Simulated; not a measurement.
**rocksalt-structured CmP**

The computed numbers are results of PBE+U (U_eff = 4 eV on Cm 5f), scalar-relativistic (collinear spin) in a plane-wave PAW code at 420 eV, Γ-centred 8×8×8 mesh, 0.05 eV Gaussian smearing; PAW files: the program's generated set soft_2.

```
CELL_PARAMETERS angstrom
0.00000 2.90153 2.90153
2.90153 0.00000 2.90153
2.90153 2.90153 0.00000
ATOMIC_POSITIONS crystal
Cm 0.50000 0.50000 0.50000
P 0.00000 0.00000 0.00000
```

The cell was built from a prototype; rock salt is the usual structure of such lanthanide and actinide compounds.

The geometry is fixed. Moments are started on Cm in several ways. q is the propagation vector of an order in a doubled cell, in units of this cell's reciprocal vectors; doubled cells take an equivalent mesh or are counted from a ferromagnetic run in the same cell, unless said otherwise. Energies count from the first row, the state in which the cell was relaxed.

The starts:
- ferromagnetic
- no spin polarisation
- antiparallel, q = (0, 0, 1/2)
- antiparallel, q = (0, 1/2, 1/2)

**Question.** Which start ends lowest?

**Answer.** Lowest: ferromagnetic.

```
                          start  largest typed moment (μB)  ΔE (meV/atom)  gap on the mesh (eV)  P (GPa)        final spin moments (μB)
                  ferromagnetic                      7.49*            0.0                 metal      0.0               Cm 6.80; P -0.14
           no spin polarisation                       0.00         3376.8                 metal     -1.9                           none
  antiparallel, q = (0, 0, 1/2)                      7.00*            8.4                 metal      0.1                 Cm 6.80, -6.80
antiparallel, q = (0, 1/2, 1/2)                      7.00*            6.4                 metal      0.0  Cm 6.79, -6.79; P 0.07, -0.07
```

A star marks runs that didn't start from the typed moments alone: they went on from the state of an earlier run.

The program noted a lower state or an instability beside: antiparallel, q = (0, 0, 1/2); antiparallel, q = (0, 1/2, 1/2). The lower rows of the table may be what it saw.

The program marks the state without spin polarisation as possibly unstable.

The row without spin polarisation prices the pairing of the open shell's electrons, in one of several fillings that the shell can take under U, not a magnetic ordering energy.

Only orders that fit these small cells were tried, so the real crystal's order may be another.

Hund's first rule gives Cm³⁺ with 7 f electrons 7 unpaired spins, a spin moment of 7 μB; the run has 6.80 μB on Cm (atomic spheres) and 7.06 f electrons on orthogonalised orbitals. The moment is close to the ion's, so in this run the shell is localised and nearly fully polarised.

No spin–orbit coupling, a notable omission for heavy elements. Site moments are of spin, integrated over atomic spheres.

The open shells may stand above their lowest state.

Run times: 6 of the runs behind this (inputs of 2 to 4 atoms) took 4.3 to 17 s of wall time each (median 12 s), on 2 threads (processor not recorded). The program was a development build.
